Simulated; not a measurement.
ScCuO2 (R-3m), relaxed with HSE06 (plane waves, PAW): a = 3.2227 Å, b = 3.2227 Å, c = 17.0549 Å, α = 90.00°, β = 90.00°, γ = 120.00°.

| Item | Value |
|---|---|
| gap (eV) | 3.63 |

Task: The same phase is relaxed and computed with LDA in the same code. What are the cell and these values now?

Result: a = 3.1674 Å, b = 3.1674 Å, c = 16.7568 Å, α = 90.00°, β = 90.00°, γ = 120.00°.

- gap (eV) = 2.18

Standing as an ambient phase not checked: ScCuO2, R-3m (Sc on 3b, Cu on 3a, O on 6c). All cells were relaxed under the symmetry of their starts (and spin orders); stability against distortions was not tested throughout. Rows with no word on spin ran without spin polarisation.

Potentials: the later of the program's two PAW sets.

The program is a plane-wave DFT code.
